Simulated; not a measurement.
Ba2Ti2N3F3 in space group P-4m2 (No. 115; Pearson symbol tP10) at seven volumes, PBE in a plane-wave PAW code, shape and atoms relaxed at each. One row is withheld.

| V (Å³/atom) | P (GPa) | gap on the k-mesh (eV) |
|---|---|---|
| 12.873 | 13.30 | 1.40 |
| 13.298 | 8.03 | 1.40 |
| 13.722 | 3.64 | 1.39 |
| 14.147 | -0.01 | 1.39 |
| 14.571 | -3.00 | 1.38 |
| 14.995 | -5.41 | 1.34 |
| 15.420 | ? | ? |

Question: Fit the shown pressures and predict the withheld one.

Answer: P = (3/2)B₀(x^(7/2) − x^(5/2))[1 + (3/4)(B′ − 4)(x − 1)] with x = (V₀/V)^(2/3). Least squares on the six rows gives V₀ = 14.148 Å³/atom, B₀ = 109 GPa, B′ = 5.39. At V = 15.420, x = 0.9442 and P = -7.44 GPa. The run itself gave -7.29 GPa.

Question: Do the same for the gap.

Answer: A parabola in y = ln(V/V₀) gives E_g = 1.39 + (-0.5)y + (-4)y² eV; at y = 0.0861 that is 1.32 eV. The run gave 1.31 eV.

The start of the workflow was typed in or built on a structure type; neither database checked (COD, Materials Project) lists it. Whether it is the stable phase at ambient conditions was not checked. Symmetry was held in the PBE relaxation; its stability against distortions is not shown here. The workflow began spin-polarised and lost its moments. Spin–orbit coupling is left out wherever it is not named.

Potentials: the earlier of the program's two PAW sets.
